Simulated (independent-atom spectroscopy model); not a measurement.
**X-ray reflectivity of Zr / BN / Sn / Pd / InP**

Calculated: specular X-ray reflectivity by Parratt recursion with Névot-Croce roughness and Henke factors; no beam divergence or background; θ is the grazing angle of incidence, not 2θ. Photon energy 8047.8 eV; layers from the top.

| layer | density (g/cm³) | thickness (nm) | roughness of its top (nm) |
| --- | --- | --- | --- |
| Zr | 5.76 | 3.45 | 0.2 |
| BN | 1.8 | 13.5 | 0.37 |
| Sn | 7.22 | 37 | 0.89 |
| Pd | 11.36 | 31 | 0.68 |
| InP | 4.81 | substrate | 0.75 |

```tsv
θ (°)	log₁₀ R
0.06	-0.01
0.07	-0.01
0.08	-0.01
0.09	-0.02
0.1	-0.02
0.11	-0.02
0.12	-0.02
0.13	-0.03
0.14	-0.03
0.15	-0.03
0.16	-0.03
0.17	-0.04
0.18	-0.04
0.19	-0.05
0.2	-0.06
0.21	-0.07
0.22	-0.08
0.23	-0.10
0.24	-0.14
0.25	-0.20
0.26	-0.32
0.27	-0.38
0.28	-0.28
0.29	-0.19
0.3	-0.15
0.31	-0.14
0.32	-0.14
0.33	-0.16
0.34	-0.19
0.35	-0.25
0.36	-0.35
0.37	-0.49
0.38	-0.62
0.39	-0.86
0.4	-1.46
0.41	-1.63
0.42	-1.40
0.43	-1.70
0.44	-1.79
0.45	-1.31
0.46	-1.26
0.47	-1.56
0.48	-1.92
0.49	-1.60
0.5	-1.16
0.51	-1.00
0.52	-1.06
0.53	-1.19
0.54	-1.28
0.55	-1.41
```

The reflectivity stays below one half from 0.36° on. Away from its ends the grid shows 4 minima deeper than 0.02 in log₁₀ R, and log₁₀ R is -1.4 at 0.55°.
